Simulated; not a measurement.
Simulated powder pattern, neutron, λ = 1.5401 Å (kinematic, ideal powder, no thermal factors, coherent scattering alone; the 30 strongest lines at most, above 1 %, up to 2θ = 90°):

```tsv
2θ (°)	I/Imax (%)
33.13	95
47.55	100
59.18	47
69.53	28
79.21	95
88.59	85
```

The pattern belongs to a structure relaxed with the unnamed program at the PBEsol level (PAW).

Problem. Which compound is it?
(A) Ti3AlC, anti-perovskite
(B) Al, simple cubic
(C) Al2O3, corundum
(D) AlCr2C, P6_3/mmc (Al on 2d, Cr on 4f, C on 2a)

Solution. B, Al, simple cubic

Problem. Give the lattice parameters.

Solution. a = 2.701 Å.

Space group Pm-3m (simple cubic). The start of the workflow was typed in or built on a structure type; neither database checked (COD, Materials Project) lists it. It is not the phase usual at ambient conditions (space group No. 225). The cell was relaxed with PBEsol under the symmetry of its start. At this level the phase is mechanically unstable.

Potentials: the earlier of the program's two PAW sets. The files were generated under PBE; for other functionals the program regenerates the frozen cores, and for LDA and PBEsol the local potential too.
